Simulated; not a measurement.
TaP (I4_1md), relaxed with LDA (plane waves, PAW): a = 3.2913 Å, b = 3.2913 Å, c = 11.2067 Å, α = 90.00°, β = 90.00°, γ = 90.00°.

```
Item                                  Result
------------------------------------  ------
ΔH_f (eV/atom)                         -1.05
B₀ by P(V) fit (GPa)                     225
highest Γ mode, no LO–TO term (cm⁻¹)     415
```

Problem. The same phase is relaxed and computed with PBEsol in the same code. What are the cell and these values now?

Solution. a = b = 3.310 Å, c = 11.277 Å, α = β = γ = 90.00°.

- ΔH_f (eV/atom) = -1.04
- B₀ by P(V) fit (GPa) = 217
- highest Γ mode, no LO–TO term (cm⁻¹) = 410

Standing as an ambient phase not checked: TaP, I4_1md (Ta on 4a, P on 4a). All cells were relaxed under the symmetry of their starts (and spin orders); stability against distortions was not tested throughout. Rows with no word on spin ran without spin polarisation. Scalar-relativistic: spin–orbit coupling is off unless named, which matters more the heavier the elements.

Potentials: the earlier of the program's two PAW sets. The files were generated under PBE; for other functionals the program regenerates the frozen cores, and for LDA and PBEsol the local potential too.

The program is a plane-wave DFT code.

Formation energies count from the lowest solids of the elements computed at the same level, not from gases.
